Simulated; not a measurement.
Task: MgI₂ (CdI2 type, P-3m1) is relaxed with plane-wave PAW LDA. What lattice parameters of the conventional cell result?

Result: a = 4.076 Å, c = 6.689 Å.

Task: Give the free coordinates with the occupied sites.

Result: In one choice of origin and axes:

```
atom  site  symmetry       x       y       z
----  ----  --------  ------  ------  ------
Mg      1a      -3m.  0.0000  0.0000  0.0000
I       2d       3m.  0.3333  0.6667  0.2477
```

Task: Is it a metal or does it have a gap at this level?

Result: A gap of 3.30 eV, indirect.

The LDA relaxation kept the symmetry of its start; phonons on a q-mesh show no instability. A crystal of weakly bound layers computed without a dispersion correction: the cell and the soft elastic constants depend strongly on that. Scalar-relativistic: spin–orbit coupling is off unless named, which matters more the heavier the elements.

Potentials: the later of the program's two PAW sets.
